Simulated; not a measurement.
AlBRu₃ (cubic perovskite, space group No. 221) under volume change, plane-wave PAW PBEsol, scaled uniformly.

```csv
V (Å³/atom),E − E(relaxed) (meV/atom),P (GPa)
11.757,___,___
12.144,39.8,17.41
12.532,9.4,8.00
12.919,0.0,0.01
13.307,8.4,-6.77
13.695,___,___
14.082,68.2,-17.38
```

### Question
Some entries are withheld; supply them.

### Answer

- 11.757, E − E(relaxed) (meV/atom): 95.0
- 11.757, P (GPa): 28.50
- 13.695, E − E(relaxed) (meV/atom): 31.9
- 13.695, P (GPa): -12.52

### Question
What does a third-order Birch–Murnaghan fit give for V₀, B₀ and B′?

### Answer
V₀ = 12.92 Å³/atom, B₀ = 245 GPa, B′ = 4.5.

Space group Pm-3m (cubic perovskite). The start of the workflow was typed in or built on a structure type; neither database checked (COD, Materials Project) lists it. Its standing as an ambient phase is unchecked. The PBEsol relaxation kept the symmetry of its start. At this level the phase is dynamically unstable (imaginary phonons). No spin polarisation was allowed. The volume moved by -16 % from the start of the relaxation.

Potentials: the earlier of the program's two PAW sets. The files were generated under PBE; for other functionals the program regenerates the frozen cores, and for LDA and PBEsol the local potential too.
